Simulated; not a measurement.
AcSb in the CsCl-type structure

The computed numbers are results of PBEsol, scalar-relativistic (no spin polarisation) in a plane-wave PAW code at 600 eV, 8×8×8 k-mesh, Gaussian smearing of 0.05 eV. The datasets are the program's generated set soft_2.

```cif
data_structure
_symmetry_space_group_name_H-M 'Pm-3m'
_symmetry_Int_Tables_number 221
_cell_length_a 4.0318
_cell_length_b 4.0318
_cell_length_c 4.0318
_cell_angle_alpha 90.000
_cell_angle_beta 90.000
_cell_angle_gamma 90.000
_cell_volume 65.54
loop_
_atom_site_label
_atom_site_type_symbol
_atom_site_symmetry_multiplicity
_atom_site_Wyckoff_symbol
_atom_site_fract_x
_atom_site_fract_y
_atom_site_fract_z
_atom_site_occupancy
Ac1 Ac 1 a 0.00000 0.00000 0.00000 1
Sb1 Sb 1 b 0.50000 0.50000 0.50000 1
```

The structure was built from a prototype; whether the compound forms in it isn't claimed.

Q: Which orbitals carry the states at the Fermi level, and how many states are there?

A: Within 0.1 eV of it: Ac 6d 50 %, Sb 5p 38 %, Ac 5f 8 % (shares among the projected shells). The density of states at the Fermi level is about 0.83 states/eV per cell, averaged over 0.3 eV.

Density of states (tetrahedra, averaged over 0.4 eV; states/eV per cell of 2 atoms; energy in eV from the Fermi level):

| E (eV) | DOS |
| --- | --- |
| -4.45 | 0.02 |
| -4.05 | 0.24 |
| -3.65 | 0.53 |
| -3.25 | 1.40 |
| -2.85 | 2.49 |
| -2.45 | 1.38 |
| -2.05 | 1.34 |
| -1.65 | 1.57 |
| -1.25 | 1.45 |
| -0.85 | 1.47 |
| -0.45 | 2.47 |
| -0.05 | 0.96 |
| 0.35 | 1.67 |
| 0.75 | 1.74 |
| 1.15 | 0.93 |
| 1.55 | 0.70 |
| 1.95 | 1.20 |
| 2.35 | 2.31 |
| 2.75 | 3.09 |

Formal charges Ac³⁺, Sb³⁻ balance and leave closed shells on every ion, yet the run finds no gap: the anions' valence bands overlap the cations' empty bands by 0.6 eV on the mesh. A better functional would shrink the overlap, but with one this large it would likely leave a semimetal or metal.

For elements this heavy, spin–orbit coupling would shift levels and gaps; it isn't included here.

Timing: a run of the PBEsol single point behind this (2 atoms in its input) took 7.6 s of wall time on 4 threads of Arm Neoverse V1. The command was `dft run input.yaml --threads 4 --pin off --max-ram 4096MiB --backend cpu --events-out ev --progress --plain --runs-dir out`. The host was shared, so the time is rough. The program was a development build.
